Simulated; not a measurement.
A starting guess for PbS:

```
CELL_PARAMETERS angstrom
      4.39941     0.00000     0.00000
     -2.19970     3.81000     0.00000
      0.00000     0.00000     6.13170
ATOMIC_POSITIONS crystal
  Pb 0.00000 0.00000 0.00000
  Pb 0.00000 0.00000 0.50000
  S  0.33333 0.66667 0.25000
  S  0.66667 0.33333 0.75000
```

**Question.** What pressure does plane-wave PAW r²SCAN find here?

**Answer.** 4.4 GPa.

**Question.** Cell and atoms are relaxed under the start's symmetry. What changes?

**Answer.** The volume grows by 5.1 % and the energy changes by -196 meV/atom; space group P6_3/mmc. Structure at the end of this first relaxation, on a coarse k-mesh:
```
CELL_PARAMETERS angstrom
      4.12430     0.00000     0.00000
     -2.06215     3.57174     0.00000
      0.00000     0.00000     7.33211
ATOMIC_POSITIONS crystal
  Pb 0.00000 0.00000 0.00000
  Pb 0.00000 0.00000 0.50000
  S  0.33333 0.66667 0.25000
  S  0.66667 0.33333 0.75000
```

The start of the workflow was typed in or built on a structure type; neither database checked (COD, Materials Project) lists it. It is not the phase usual at ambient conditions (space group No. 225). Symmetry was held in the r²SCAN relaxation; its stability against distortions is not shown here. Scalar-relativistic: spin–orbit coupling is off unless named, which matters more the heavier the elements.

Potentials: the later of the program's two PAW sets.
